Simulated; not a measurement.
Consider the following.

ZnF2:
```
CELL_PARAMETERS angstrom
      4.80081     0.00000     0.00000
      0.00000     4.80081     0.00000
      0.00000     0.00000     3.17521
ATOMIC_POSITIONS crystal
  Zn 0.00000 0.00000 0.00000
  Zn 0.50000 0.50000 0.50000
  F  0.30437 0.30437 0.00000
  F  0.19563 0.80437 0.50000
  F  0.69563 0.69563 0.00000
  F  0.80437 0.19563 0.50000
```

This is the PBE-relaxed structure.

Q: All from PBE (plane waves, PAW), unless another level is named. Predict the Bader charges.

A: Zn +1.48, F -0.74 e.

Space group P4_2/mnm (rutile). Symmetry was held in the PBE relaxation.

Potentials: the later of the program's two PAW sets.
